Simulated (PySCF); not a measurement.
CH7InS (SMILES S.[CH3][InH2]): values from several kinds of calculation

```csv
quantity,value,level,conditions
dipole moment,2.83 D,"B3LYP/def2-TZVP, PySCF",[1]
dipole moment,2.88 D,"PBE/def2-TZVP, PySCF",[1]
highest occupied level,-6.91 eV,"B3LYP/def2-TZVP, PySCF",[1]
highest occupied level,-5.97 eV,"PBE/def2-TZVP, PySCF",[1]
mean static polarisability,77.2 bohr³,"B3LYP/def2-TZVP, PySCF",[1]
mean static polarisability,79.5 bohr³,"PBE/def2-TZVP, PySCF",[1]
orbital gap,6.13 eV,"B3LYP/def2-TZVP, PySCF",[1]
orbital gap,4.50 eV,"PBE/def2-TZVP, PySCF",[1]
```

[1] gas phase, geometry PBE-D3(BJ)/def2-SVP.

Levels differ between rows, so values are not all on one footing.
